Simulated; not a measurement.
**BaHI, a known structure type with other elements, at an estimated volume**

```
Ba H I
1.0
     4.80338    0.00000    0.00000
     0.00000    4.80338    0.00000
     0.00000    0.00000    7.81759
Ba H I
2 2 2
Cartesian
  0.0000 2.4017 1.3681
  2.4017 0.0000 6.4495
  0.0000 0.0000 0.0000
  2.4017 2.4017 0.0000
  0.0000 2.4017 5.2378
  2.4017 0.0000 2.5798
```

The numbers come from plane-wave PAW DFT: r2SCAN, no spin polarisation, 500 eV, 5×5×4 Γ-centred k points, fermi-dirac occupations (width 0.1 eV). Nothing was relaxed.

Give the Bader charges.

Bader charges in e: Ba +1.49, H -0.72, I -0.77. In the mean Ba gives up most and I takes most.

Is it stable against the elements?

-1.44 eV an atom against the elements' usual phases (free molecules for gases, crystals otherwise, with no correction for O₂ or N₂), so it is bound against them; other compounds may still compete. Relaxing would lower it.

What is the band gap?

The gap is 3.11 eV, direct at the points sampled. A semilocal functional usually gives too small a gap.

Is the cell too large or too small?

The pressure is -0.7 GPa (compression positive), so with the atoms held at these fractions the cell would first shrink.

Origin: a known structure type with other elements, at an estimated volume, so it need not be a known compound. Caveats: no spin-orbit coupling, which can shift this gap by tenths of an eV.

The run behind this (6 atoms in its input) took 47 s of wall time on one thread (processor not recorded). The program was a development build.
